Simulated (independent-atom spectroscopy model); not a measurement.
**Ca₅Zn₃: ion backscattering**

Material: Ca₅Zn₃, density 2.791 g/cm³ (from a DFT-relaxed cell). Simulated ion backscattering from a thin film (Rutherford cross sections with L'Ecuyer screening, mean atomic weights, no energy loss or resonances); ideal resolution, and atoms about as light as the ion give no peak.

Conditions: 2.3 MeV ⁴He ions, scattering angle 165°.

```
energy (keV)  assignment  relative intensity  kinematic factor  cross section (b/sr)
        1551          Ca                73.3            0.6743                 0.397
        1807          Zn               100.0            0.7858                 0.902
```

Q: How do the shares of the listed intensity compare with the atomic fractions?

A: Zn: 57.7 % of the intensity, 37.5 % of the atoms; Ca: 42.3 % of the intensity, 62.5 % of the atoms. The Rutherford cross section grows roughly as Z².
